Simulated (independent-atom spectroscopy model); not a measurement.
**X-ray reflectivity of PbS / Si**

Simulated: specular X-ray reflectivity by Parratt recursion with Névot-Croce roughness and Henke factors; no beam divergence or background; θ is the grazing angle of incidence, not 2θ. Photon energy 6930.3 eV; layers from the top.

| layer | density (g/cm³) | thickness (nm) | roughness of its top (nm) |
| --- | --- | --- | --- |
| PbS | 7.36 | 1.7 | 0.57 |
| Si | 2.33 | substrate | 0.24 |

| θ (°) | log₁₀ R |
| --- | --- |
| 0.1 | -0.03 |
| 0.15 | -0.05 |
| 0.2 | -0.07 |
| 0.25 | -0.15 |
| 0.3 | -0.84 |
| 0.35 | -1.16 |
| 0.4 | -1.38 |
| 0.45 | -1.55 |
| 0.5 | -1.69 |
| 0.55 | -1.81 |
| 0.6 | -1.92 |
| 0.65 | -2.02 |
| 0.7 | -2.11 |
| 0.75 | -2.20 |
| 0.8 | -2.28 |
| 0.85 | -2.36 |
| 0.9 | -2.44 |
| 0.95 | -2.52 |
| 1 | -2.59 |
| 1.05 | -2.67 |
| 1.1 | -2.74 |
| 1.15 | -2.81 |
| 1.2 | -2.88 |
| 1.25 | -2.96 |
| 1.3 | -3.03 |
| 1.35 | -3.10 |
| 1.4 | -3.17 |
| 1.45 | -3.25 |
| 1.5 | -3.32 |
| 1.55 | -3.40 |
| 1.6 | -3.48 |
| 1.65 | -3.55 |
| 1.7 | -3.63 |
| 1.75 | -3.71 |
| 1.8 | -3.79 |
| 1.85 | -3.87 |
| 1.9 | -3.96 |
| 1.95 | -4.04 |
| 2 | -4.13 |
| 2.05 | -4.22 |
| 2.1 | -4.31 |
| 2.15 | -4.40 |
| 2.2 | -4.49 |
| 2.25 | -4.59 |
| 2.3 | -4.68 |
| 2.35 | -4.78 |
| 2.4 | -4.88 |
| 2.45 | -4.97 |
| 2.5 | -5.07 |
| 2.55 | -5.16 |
| 2.6 | -5.25 |
| 2.65 | -5.33 |
| 2.7 | -5.41 |
| 2.75 | -5.49 |
| 2.8 | -5.55 |
| 2.85 | -5.60 |
| 2.9 | -5.65 |
| 2.95 | -5.69 |
| 3 | -5.72 |
| 3.05 | -5.74 |

The reflectivity stays below one half from 0.3° on. Away from its ends the grid shows no minima deeper than 0.02 in log₁₀ R, and log₁₀ R is -5.7 at 3.05°.
